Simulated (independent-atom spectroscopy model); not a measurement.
YbI₂O: neutron scattering length density

Material: YbI₂O, density 5.712 g/cm³ (from a DFT-relaxed cell). Calculated from tabulated bound coherent scattering lengths (real part) and cross sections, with absorption scaled as 1/v; nuclear scattering only.

Input settings:

```yaml
task: "neutron"
elements: ["Yb", "I", "O"]
counts: [1, 2, 1]
density: 5.712   # g/cm^3
wavelength: 6.0   # A
hydrogen: "none present"
```

Wavelength 6 Å.

| Item | Value |
| --- | --- |
| Scattering length density | 2.24 × 10⁻⁶ Å⁻² |
| Critical q | 0.0106 Å⁻¹ |
| Absorption coefficient | 1.22 cm⁻¹ |
| Incoherent coefficient | 0.0359 cm⁻¹ |
| N × coherent cross section (no crystal structure) | 0.238 cm⁻¹ |
| 1/e length, absorption and incoherent | 7.96 mm |
| X-ray scattering length density at Cu Kα (rₑNΣf₁, Henke) | 38.6 × 10⁻⁶ Å⁻² |
